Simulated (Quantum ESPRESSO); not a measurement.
Field gradients of K$_{2}$NaScF$_{6}$ from PBE PAW (JTH datasets; density from pw.x of a modified build of Quantum ESPRESSO, gradients reconstructed from it by a script). The input of pw.x:

```
&CONTROL
  calculation = 'scf'
  prefix = 'x'
  pseudo_dir = './pseudo'
  outdir = './out'
  tprnfor = .true.
/
&SYSTEM
  ibrav = 0
  nat = 10
  ntyp = 4
  ecutwfc = 60
  ecutrho = 240
  occupations = 'fixed'
  nbnd = 44
/
&ELECTRONS
  conv_thr = 1e-11
/
ATOMIC_SPECIES
K 39.098 K.GGA_PBE-JTH.UPF
Na 22.990 Na.GGA_PBE-JTH.UPF
Sc 44.956 Sc.GGA_PBE-JTH.UPF
F 18.998 F.GGA_PBE-JTH.UPF
CELL_PARAMETERS angstrom
    0.000000000000     4.347903550000     4.218757900000
    4.347903550000     0.000000000000     4.218757900000
    4.347903550000     4.347903550000     0.000000000000
ATOMIC_POSITIONS crystal
K      0.250000000000     0.250000000000     0.250000000000
K      0.750000000000     0.750000000000     0.750000000000
Na     0.500000000000     0.500000000000     0.500000000000
Sc     0.000000000000     0.000000000000     0.000000000000
F      0.238198926100     0.238198926100     0.761801073900
F      0.761801073900     0.761801073900     0.238198926100
F      0.766053904200     0.233946095800     0.233946095800
F      0.233946095800     0.766053904200     0.766053904200
F      0.233946095800     0.766053904200     0.233946095800
F      0.766053904200     0.233946095800     0.766053904200
K_POINTS automatic
5 5 5 0 0 0
```
The cell was made here from a computed Materials Project entry: strained by -2 % along the cube axis and by +1 % across it, atoms relaxed (PBE without dispersion, pw.x of Quantum ESPRESSO, symmetry kept). The parent is K2NaScF6 in Fm-3m; whether this form has been observed was not checked. Stability against distortions was not tested. The run has no spin polarisation.

Vzz is the sum of three terms, each taken along its main axis: the smooth valence density, the ions (nucleus and frozen core) with the augmentation charges of all other spheres, and the all-electron minus smooth density in the atom's own sphere. The split hangs on the datasets.  Cores are frozen. Against all-electron runs on small test molecules, this scheme's |Vzz| missed by −11 % on Sc, −6 to +4 % (−29 % in KF) on F. Na had no test against all-electron runs.

| site | smooth valence density | ions and other spheres | own sphere | Vzz (a.u.) |
|---|---|---|---|---|
| Na (atom 3) | -0.051 | 0.047 | ? | ? |
| Sc (atom 4) | -0.016 | 0.016 | ? | ? |
| F1 (atoms 5, 6) | -0.311 | 0.356 | ? | ? |
| F2 (atoms 7, 8, 9, 10) | -0.276 | 0.323 | ? | ? |

Task: What belongs in the gaps?

Result: 
- Na (atom 3), own sphere: -0.067
- Na (atom 3), Vzz (a.u.): -0.071
- Sc (atom 4), own sphere: -0.099
- Sc (atom 4), Vzz (a.u.): -0.099
- F1 (atoms 5, 6), own sphere: 0.135
- F1 (atoms 5, 6), Vzz (a.u.): 0.180
- F2 (atoms 7, 8, 9, 10), own sphere: 0.165
- F2 (atoms 7, 8, 9, 10), Vzz (a.u.): 0.212
